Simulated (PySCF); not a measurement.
A molecule has these computed properties:

- orbital gap (CAM-B3LYP/def2-TZVPD, PySCF; gas phase, geometry B3LYP-D3(BJ)/def2-TZVP): 7.64 eV
- highest occupied level (CAM-B3LYP/def2-TZVPD, PySCF; gas phase, geometry B3LYP-D3(BJ)/def2-TZVP): -8.76 eV
- mean static polarisability (PBE/def2-TZVPD, PySCF; gas phase, geometry B3LYP-D3(BJ)/def2-TZVP): 56.8 bohr³
- orbital gap (PBE/def2-TZVPD, PySCF; gas phase, geometry B3LYP-D3(BJ)/def2-TZVP): 3.99 eV
- highest occupied level (r2SCAN/def2-TZVPD, PySCF; gas phase, geometry B3LYP-D3(BJ)/def2-TZVP): -6.74 eV
- mean static polarisability (r2SCAN/def2-TZVPD, PySCF; gas phase, geometry B3LYP-D3(BJ)/def2-TZVP): 55.0 bohr³
- mean static polarisability (B3LYP/def2-TZVPD, PySCF; gas phase, geometry B3LYP-D3(BJ)/def2-TZVP): 55.5 bohr³
- orbital gap (r2SCAN/def2-TZVPD, PySCF; gas phase, geometry B3LYP-D3(BJ)/def2-TZVP): 4.54 eV
- dipole moment (B3LYP/def2-TZVPD, PySCF; gas phase, geometry B3LYP-D3(BJ)/def2-TZVP): 4.75 D

Problem. Which substance is it?
(A) ClTl (SMILES [Cl][Tl])
(B) ITl (SMILES [I][Tl])
(C) ClGa cation (SMILES [Cl][Ga], charge +1, multiplicity 2)
(D) CH3Cl2Si cation (SMILES C[Si](Cl)Cl, charge +1)

Solution. A, ClTl (SMILES [Cl][Tl]). The others differ: ITl (SMILES [I][Tl]) has mean static polarisability 85.9 bohr³ (PBE/def2-TZVPD, PySCF) and orbital gap 3.26 eV (PBE/def2-TZVPD, PySCF); the CH3Cl2Si cation (SMILES C[Si](Cl)Cl, charge +1) has highest occupied level -16.58 eV (CAM-B3LYP/def2-TZVPD, PySCF; gas phase, geometry r2SCAN-D4/def2-SVP) and orbital gap 9.60 eV (CAM-B3LYP/def2-TZVPD, PySCF; gas phase, geometry r2SCAN-D4/def2-SVP); the ClGa cation (SMILES [Cl][Ga], charge +1, multiplicity 2) has mean static polarisability 34.6 bohr³ (PBE/def2-TZVPD, PySCF; gas phase, geometry PBE0-D3(BJ)/def2-TZVP) and mean static polarisability 34.5 bohr³ (B3LYP/def2-TZVPD, PySCF; gas phase, geometry PBE0-D3(BJ)/def2-TZVP).
